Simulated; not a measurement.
# How far is this Hf3Si2O from the hull?

Computed with an electronic-structure code, DFT PBE, scalar-relativistic, plane waves, PAW. All cells share a 420 eV cutoff and Γ-centred k meshes spaced at most about 0.3 Å⁻¹ (about 0.25 or finer for metals, 2π included). No spin polarisation.

The zero of energy is the elements' standard structures at the same level (O₂ as a molecule); no fitted shifts are applied.

All energies are static (0 K, no zero-point motion). These runs have no spin–orbit coupling, which can matter for Hf.

The competitors are the elements and 12 reference phases of this chemical system (from databases or known types, among them Hf2Si, Hf3Si2, Hf5Si3, HfO2, HfO3, HfSi, HfSi2, HfSi7), relaxed at the same level; some compounds that the Crystallography Open Database lists (SiO3) aren't among them, so the margin is a lower bound.

The candidate was reached from: CeGa2Ni3 type (Cmmm).

```xyz
6
Lattice="3.4068 -4.6295 0.0000 3.4068 4.6295 0.0000 0.0000 0.0000 4.0310" Properties=species:S:1:pos:R:3 pbc="T T T"
Hf    3.4068    1.8956    0.0000
Hf    3.4068   -1.8956    0.0000
Hf    0.0000    0.0000    2.0155
Si    1.7034    2.3147    2.0155
Si    1.7034   -2.3147    2.0155
O     3.4068    0.0000    0.0000
```

Task: Is it stable, and against what?

Result: Not stable. Its formation energy is -0.722 eV/atom. The lowest competing mixture at this composition is this:

| phase | space group | source | share of atoms | ΔE_f (eV/atom) |
| --- | --- | --- | --- | --- |
| HfO2 | P2_1/c (No. 14) | COD | 0.2500 | -3.461 |
| HfSi | Pnma (No. 62) | Materials Project | 0.3333 | -0.813 |
| Hf3Si2 | P4/mbm (No. 127) | Materials Project | 0.4167 | -0.797 |

The mixture lies at -1.468 eV/atom, and the candidate lies at least 0.75 eV/atom above it. The candidate matches no cell in the subsets of the Crystallography Open Database and the Materials Project at hand. The margin is far too high for a likely synthesis.
